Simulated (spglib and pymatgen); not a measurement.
Space group P-3m1 (No. 164); a = 3.992 Å, b = 3.992 Å, c = 7.032 Å, α = 90.00°, β = 90.00°, γ = 120.00°

```
atom  site  symmetry       x       y       z
----  ----  --------  ------  ------  ------
Hf      1a      -3m.  0.0000  0.0000  0.0000
Te      2d       3m.  0.3333  0.6667  0.2473
```

Problem. Generate every atomic position in the conventional cell.

Solution. 3 atoms, in fractional coordinates:

| atom | x | y | z |
|---|---|---|---|
| Hf | 0.0000 | 0.0000 | 0.0000 |
| Te | 0.3333 | 0.6667 | 0.2473 |
| Te | 0.6667 | 0.3333 | 0.7527 |

Structure: Materials Project mp-32887, relaxed with DFT. Worked out with spglib and pymatgen to 0.01 Å.
